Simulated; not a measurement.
A generated cell, not matched to a known phase here, of Ca₂CuS₃: Immm (No. 71), oI12; a = 3.7711 Å, b = 4.5038 Å, c = 14.2987 Å, α = β = γ = 90.00°; Ca 4j (0.500, 0.000, 0.147); Cu 2d (0.000, 0.500, 0.000); S 2a (0.000, 0.000, 0.000); S 4j (0.000, 0.500, 0.158). Method: PBEsol (plane waves to 420 eV, PAW, scalar-relativistic). Element references, the lowest calculated here: Ca (Fm-3m), S (Fddd), Cu (Fm-3m).

Total energies (eV/atom, σ → 0; comparable only within this code, potentials and settings):

```json
[
 {"phase": "Ca2CuS3 (Immm)", "E (eV/atom)": "-2139.912"},
 {"phase": "Ca (Fm-3m)", "E (eV/atom)": "-1793.732"},
 {"phase": "S (Fddd)", "E (eV/atom)": "-884.892"},
 {"phase": "Cu (Fm-3m)", "E (eV/atom)": "-6588.774"},
 {"phase": "CaS (Fm-3m)", "E (eV/atom)": "-1341.527"}
]
```

### Question
What is the formation energy of this Immm form of Ca2CuS3 from the elements?

### Answer
E_f = -2139.912 − [2 × (-1793.732) + 1 × (-6588.774) + 3 × (-884.892)] / 6 = -1.43 eV/atom (-8.6 eV per formula unit).

A lower structure of this composition may exist.

Static energies, no anion corrections, no zero-point energy. Values are rounded to 0.01 eV/atom. Not shown to be the ambient phase of their composition (a lower form may be missing, and a cell relaxed within its start's symmetry can be a saddle point): Ca2CuS3 (Immm). The compounds carry no spin polarisation. The relaxed primitive cell holds an odd number of electrons. A magnetic state may lie lower.
